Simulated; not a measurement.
A run. Input:

Input:
```yaml
crystal:
  lattice:
    - [0.0, 3.8255219021, 3.8255219021]
    - [3.8255219021, 0.0, 3.8255219021]
    - [3.8255219021, 3.8255219021, 0.0]
  atoms:
    - { symbol: La, position: [0.75, 0.75, 0.75] }
    - { symbol: La, position: [0.5, 0.5, 0.5] }
    - { symbol: Rh, position: [0.125, 0.125, 0.625] }
    - { symbol: Rh, position: [0.125, 0.625, 0.125] }
    - { symbol: Rh, position: [0.125, 0.125, 0.125] }
    - { symbol: Rh, position: [0.625, 0.125, 0.125] }
kpoints:
  mp_grid: { grid: [9, 9, 9] }
hamiltonian:
  xc: r2scan
  pseudopotentials: { kind: paw }
scf:
  occupations: { method: gaussian, width: 0.1 }
relax:
  f_tol: 0.01
  max_steps: 60
  cell: { stress_tol: 0.015 }
output: { eigenvalues: true }
```

Output (shortened):

```
Pseudopotential: La, paw, valence charge 11
Pseudopotential: Rh, paw, valence charge 17
Functional definition: r2SCAN
Crystal: 6 atoms, lattice volume = 111.970 Å³
Basis set: ecut = 500 eV, 2741 PW (Γ), exchange–correlation on 160×160×160 points (64 copies of the dense FFT grid, shifted against one another)
Bands: 54, of which v1, the nominal top of the filled ones, is band 45 counted from 1 (44 counted from 0)
Symmetry: 48 space group operations
Space group: Fd-3m (ITA 227), of the structure as read, at distance tolerance 4.8e-5 Å
k-points: 35 of 729
SCF iter   1: F=—  HF=-38194.731226 eV  |F-HF|=—  |Δ(HF+E_count)|=         —  Δρ=1.99e-2  dr2=8.95e-1  dr2_τ=6.48e-2  ethr=1.77e-3  ⟨swp⟩=7.5  Hψ=7389  notcnv=0
preconditioner: auto → Kerker (q_TF=auto, 2.631 Å⁻¹)
SCF iter   2: F=—  HF=-38194.841198 eV  |F-HF|=—  |Δ(HF+E_count)|=   1.10e-1  Δρ=8.17e-3  dr2=8.09e-2  dr2_τ=1.81e-2  ethr=9.94e-4  ⟨swp⟩=3.9  Hψ=3155  notcnv=0  defer=110
SCF iter   3: F=—  HF=-38194.840776 eV  |F-HF|=—  |Δ(HF+E_count)|=   4.21e-4  Δρ=3.82e-3  dr2=2.38e-2  dr2_τ=5.39e-4  ethr=8.99e-5  ⟨swp⟩=2.9  Hψ=3031  notcnv=0  defer=110
SCF iter   4: F=—  HF=-38194.838511 eV  |F-HF|=—  |Δ(HF+E_count)|=   2.27e-3  Δρ=8.60e-4  dr2=7.69e-4  dr2_τ=5.69e-5  ethr=2.64e-5  ⟨swp⟩=2.7  Hψ=2948  notcnv=0  defer=110
SCF iter   5: F=—  HF=-38194.838692 eV  |F-HF|=—  |Δ(HF+E_count)|=   1.81e-4  Δρ=4.87e-4  dr2=6.60e-4  dr2_τ=2.09e-5  ethr=8.54e-7  ⟨swp⟩=2.0  Hψ=3356  notcnv=0  defer=110
SCF iter   6: F=—  HF=-38194.838672 eV  |F-HF|=—  |Δ(HF+E_count)|=   1.97e-5  Δρ=3.49e-4  dr2=3.10e-4  dr2_τ=1.14e-5  ethr=7.34e-7  ⟨swp⟩=2.0  Hψ=2619  notcnv=0  defer=110
SCF iter   7: F=—  HF=-38194.838642 eV  |F-HF|=—  |Δ(HF+E_count)|=   3.00e-5  Δρ=1.41e-4  dr2=4.70e-5  dr2_τ=2.66e-7  ethr=3.44e-7  ⟨swp⟩=1.6  Hψ=1849  notcnv=0  defer=110
SCF iter   8: F=—  HF=-38194.838640 eV  |F-HF|=—  |Δ(HF+E_count)|=   2.78e-6  Δρ=2.47e-5  dr2=1.55e-6  dr2_τ=6.62e-9  ethr=5.22e-8  ⟨swp⟩=2.1  Hψ=2329  notcnv=0  defer=110
SCF iter   9: F=-38194.838640 eV  HF=-38194.838640 eV  |F-HF|=1.52e-8  |Δ(HF+E_count)|=   6.53e-8  Δρ=2.74e-6  dr2=2.10e-8  dr2_τ=1.06e-10  ethr=1.11e-10  ⟨swp⟩=13.2  Hψ=10323  notcnv=0
SCF 1 converged in 9 iterations: F = -38194.838640 eV  dr2 = 2.10e-8
relax step   1: F+E_penalty+E_count = -38194.83863952 eV  Δ(F+E_penalty+E_count) = +0.000e0 eV  max|allowed force component| = 7.710e-19 eV/Å  Δτ_max = 0.0000 Å  P = +0.003 GPa  Ω = 111.970 Å³  (9 SCF iters, dr2 threshold 1.00e-7 eV, accepted)
Crystal: 6 atoms, lattice volume = 111.970 Å³
iter 1 solved again at ethr=2.83e-6 eV; its pass at ethr=3.10e-3 eV (dr2=2.55e-3 eV) is discarded
SCF iter   1: F=—  HF=-38194.838635 eV  |F-HF|=—  |Δ(HF+E_count)|=         —  Δρ=1.06e-5  dr2=3.09e-8  dr2_τ=2.89e-8  ethr=2.83e-6  ⟨swp⟩=3.0  Hψ=11519  notcnv=0
preconditioner: auto → Kerker (q_TF=auto, 2.631 Å⁻¹)
SCF iter   2: F=—  HF=-38194.838640 eV  |F-HF|=—  |Δ(HF+E_count)|=   4.98e-6  Δρ=5.30e-6  dr2=1.54e-8  dr2_τ=1.92e-8  ethr=3.43e-11  ⟨swp⟩=4.0  Hψ=6306  notcnv=0
SCF iter   3: F=—  HF=-38194.838640 eV  |F-HF|=—  |Δ(HF+E_count)|=  3.86e-10  Δρ=3.37e-6  dr2=4.70e-9  dr2_τ=2.41e-9  ethr=1.71e-11  ⟨swp⟩=1.0  Hψ=1890  notcnv=0
SCF iter   4: F=—  HF=-38194.838640 eV  |F-HF|=—  |Δ(HF+E_count)|=  2.40e-10  Δρ=1.07e-6  dr2=8.12e-10  dr2_τ=2.09e-10  ethr=5.22e-12  ⟨swp⟩=1.0  Hψ=1891  notcnv=0
SCF iter   5: F=—  HF=-38194.838640 eV  |F-HF|=—  |Δ(HF+E_count)|=  1.16e-10  Δρ=7.17e-7  dr2=2.17e-10  dr2_τ=1.23e-10  ethr=1.00e-12  ⟨swp⟩=2.1  Hψ=2659  notcnv=0
SCF iter   6: F=—  HF=-38194.838640 eV  |F-HF|=—  |Δ(HF+E_count)|=  7.28e-12  Δρ=3.03e-7  dr2=1.85e-11  dr2_τ=1.11e-11  ethr=1.00e-12  ⟨swp⟩=1.0  Hψ=1890  notcnv=0
SCF iter   7: F=-38194.838640 eV  HF=-38194.838640 eV  |F-HF|=7.28e-12  |Δ(HF+E_count)|=  7.28e-12  Δρ=1.57e-7  dr2=5.26e-12  dr2_τ=4.51e-12  ethr=1.00e-12  ⟨swp⟩=8.3  Hψ=9164  notcnv=0
SCF 2 converged in 7 iterations: F = -38194.838640 eV  dr2 = 5.26e-12
relax step   2: F+E_penalty+E_count = -38194.83863953 eV  Δ(F+E_penalty+E_count) = -1.470e-8 eV  max|allowed force component| = 1.205e-18 eV/Å  Δτ_max = 0.0000 Å  P = +0.003 GPa  Ω = 111.970 Å³  stress off target by 3.22e-3 GPa  SCF on the basis re-selected …
basis re-selected at this cell: Δ(F+E_penalty+E_count) = -1.470e-8 eV, ΔP = +0.000 GPa vs the last step
the relaxation is at rest under the 48 symmetry operations that the run kept from its start: a minimum is not shown …
SCF converged after 7 iterations
Free energy (F): -38194.838640 eV
Harris-Foulkes:  -38194.838640 eV  (|F-HF|=7.28e-12)
Internal energy: -38194.824313 eV  (E = F + TS)
E sigma→0 (E₀):  -38194.831476 eV
Entropy (-TS):   -0.014326 eV (-2.388 meV/atom)
Fermi energy:    18.173268 eV
--- Per-component energies (eV) ---
  E_band       = -576.326596
  E_kinetic    = 2687.877953
  E_local      = -9038.115953  (includes V_loc(G=0)·N_el)
  E_nonlocal   = 1616.649530
  E_hartree    = 3434.601617
  E_xc         = -1135.003330
  E_vxc        = -1583.571800  (∫ρ·V_xc dr)
  E_paw        = -25296.389412  (= ΣΔE_a)
  E_vpaw       = -1230.969536  (= ΣTr[D̂ρ^β])
  E_aug_tail   = 0.002840  (compensation charges beyond the density's cutoff)
  E_vtau       = 102.597237  (kinetic-family band-sum trace: ∫τ·v_τ [+ j·A + Jᵃ·Aᵃ] dr)
  E_ewald      = -10463.104747
  E_core_change = -1.342813  (= ΣΔE_core)
  E_smearing   = -0.014326  (= −TS)
  E_closure    = 0.000000  (closes the sum)
  Σ components = -38194.838640   (vs F -38194.838640, Δ=0.00e0)
  [band-id]    e_kinetic+e_local+e_nonlocal+2·e_hartree+e_vxc+e_vpaw+e_augmentation_tail+e_vtau = -576.326494   (vs E_band -576.326596, Δ=1.02e-4)
--- Forces (eV/Å), atoms counted from 1 ---
  atom   1  La     0.00000000     0.00000000     0.00000000
  atom   2  La     0.00000000     0.00000000     0.00000000
  atom   3  Rh     0.00000000     0.00000000     0.00000000
  atom   4  Rh     0.00000000     0.00000000     0.00000000
  atom   5  Rh     0.00000000     0.00000000     0.00000000
  atom   6  Rh     0.00000000     0.00000000     0.00000000
  max |Σ_I F_I| component: 1.45e-18 eV/Å
--- Stress (GPa, compression-positive) ---
        0.003222       0.000000       0.000000
        0.000000       0.003222       0.000000
        0.000000       0.000000       0.003222
  P = ⅓ Tr σ = 0.0032 GPa (0.032 kbar)
--- Band table (eV; the first three rows and the last of 35) ---
  k-point 0: bands = ["-62.0575", "-61.9802", "-61.9802", "-61.9802", "-29.6037", "-29.2694", "-29.2694", "-29.2694", "-29.1559", "-29.1559", "-28.9383", "-28.9383", "-28.9383", "-28.9291", "-28.9291", "-28.9291", "-15.3442", "-14.8173", "0.8739", "0.8739", …
  k-point 1: bands = ["-62.0558", "-61.9820", "-61.9802", "-61.9802", "-29.5919", "-29.2669", "-29.2640", "-29.2640", "-29.1531", "-29.1531", "-28.9453", "-28.9453", "-28.9444", "-28.9383", "-28.9305", "-28.9305", "-15.3320", "-14.8299", "0.8637", "0.8637", …
  k-point 2: bands = ["-62.0510", "-61.9868", "-61.9802", "-61.9802", "-29.5604", "-29.2582", "-29.2506", "-29.2506", "-29.1434", "-29.1434", "-28.9872", "-28.9685", "-28.9685", "-28.9383", "-28.9313", "-28.9313", "-15.2982", "-14.8644", "0.8396", "0.8396", …
  k-point 34: bands = ["-62.0241", "-62.0138", "-61.9802", "-61.9802", "-29.3912", "-29.3295", "-29.1787", "-29.1669", "-29.1236", "-29.1031", "-29.0695", "-29.0591", "-29.0105", "-28.9754", "-28.9708", "-28.9658", "-15.1160", "-15.0484", "0.6170", "0.6649", …
--- Relaxed structure (1 steps of the walk, 1 accepted, 1 SCFs on fresh bases) ---
  F+E_penalty+E_count = -38194.83863953 eV   max|allowed force component| = 1.205e-18 eV/Å   (the final SCF, on the basis selected at the relaxed cell)
  cell:  # Å, volume = 111.9701 Å³
    - [0.0, 3.8255219021, 3.8255219021]
    - [3.8255219021, 0.0, 3.8255219021]
    - [3.8255219021, 3.8255219021, 0.0]
  atoms:
    - { symbol: La, position: [0.7500000000000001, 0.7500000000000001, 0.7500000000000001] }
    - { symbol: La, position: [0.5, 0.5, 0.5] }
    - { symbol: Rh, position: [0.125, 0.125, 0.6250000000000001] }
    - { symbol: Rh, position: [0.125, 0.6250000000000001, 0.12499999999999994] }
    - { symbol: Rh, position: [0.125, 0.125, 0.125] }
    - { symbol: Rh, position: [0.6250000000000001, 0.125, 0.12499999999999994] }
```

Cost: about 30 core-seconds (a rough figure) on shared cores.

The first step of the workflow began from a Materials Project structure, measured or hypothetical; the Crystallography Open Database files this formula in space group No. 227, but the cells were not matched. Whether it is the stable phase at ambient conditions was not checked. Symmetry was held in the r²SCAN relaxation; whether a distortion lowers the energy is not shown. The run is not spin-polarised. Spin–orbit coupling is left out wherever it is not named.

Potentials: the later of the program's two PAW sets.

The program is a plane-wave DFT code.
